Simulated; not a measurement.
Simulated powder pattern, Fe Kα, λ = 1.93735 Å (kinematic, ideal powder, no thermal factors, no anomalous dispersion; the 30 strongest lines at most, above 1 %, up to 2θ = 90°):

```tsv
2θ (°)	I/Imax (%)
30.34	11
38.37	8.8
49.03	3.1
50.32	100
54.19	40
55.64	74
56.23	2.8
64.46	47
79.08	1.2
81.89	1.6
89.07	20
```

The pattern belongs to a structure relaxed with PBEsol (plane waves, PAW).

Q: Pick the material that matches.
A. SiW, CsCl type
B. TiSi2, Fddd (Ti on 8b, Si on 16f)
C. CaTiO3, Pnma (Ca on 4c, Ti on 4b, O on 4c, O on 8d)
D. SiGe3, P-4m2 (Si on 1a, Ge on 2g, Ge on 1c)

A: B, TiSi2, Fddd (Ti on 8b, Si on 16f)

Q: Give the lattice parameters.

A: a = 4.756 Å, b = 8.177 Å, c = 8.508 Å.

The PBEsol relaxation kept the symmetry of its start. No spin polarisation was allowed.

Potentials: the earlier of the program's two PAW sets. The files were generated under PBE; for other functionals the program regenerates the frozen cores, and for LDA and PBEsol the local potential too.
